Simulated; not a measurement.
The relaxed structure here is a generated cell of TiB2: the first start was made by placing the elements on the sites of a structure type, and the end was not matched to a known phase here, so it may be hypothetical. Known forms of TiB2 include space group No. 191.

One stationary structure of TiB2. Computed with PBE (plane waves to 420 eV, PAW, scalar-relativistic).

```
CELL_PARAMETERS angstrom
      1.52115     0.87824     7.68035
     -1.52115     0.87824     7.68035
      0.00000    -1.75648     7.68035
ATOMIC_POSITIONS crystal
  Ti 0.77657 0.77657 0.77657
  Ti 0.22343 0.22343 0.22343
  B  0.04085 0.04085 0.04085
  B  0.61358 0.61358 0.61358
  B  0.95915 0.95915 0.95915
  B  0.38642 0.38642 0.38642
```

Q: Determine the symmetry and give the standard cell with its independent sites.

A: Space group R-3m, hexagonal axes (No. 166); a = b = 3.0423 Å, c = 23.0410 Å, α = β = 90.00°, γ = 120.00°

| atom | site | symmetry | x | y | z |
|---|---|---|---|---|---|
| Ti | 6c | 3m | 0.0000 | 0.0000 | 0.2234 |
| B | 6c | 3m | 0.0000 | 0.0000 | 0.0409 |
| B | 6c | 3m | 0.0000 | 0.0000 | 0.3864 |

Q: Give the shortest distances between elements (the closest pairs, up to four, under 3.6 Å).

A: B–B 1.78 Å; B–Ti 2.19 Å; Ti–Ti 3.04 Å.

| Property | Value |
|---|---|
| Volume per atom | 10.26 Å³ |
| Band gap | zero (metallic) |
| Density of states at the Fermi level | about 0.38 states/eV/atom (0.05 eV Fermi–Dirac broadening, 18×18×18 k-mesh) |

No spin polarisation in the result.

The run could not lose the symmetry of its start, so the end can be a saddle point.

It was reached from a disturbed copy of a Fm-3m (No. 225) cell (fluorite type), against which it lies -0.90 eV/atom.
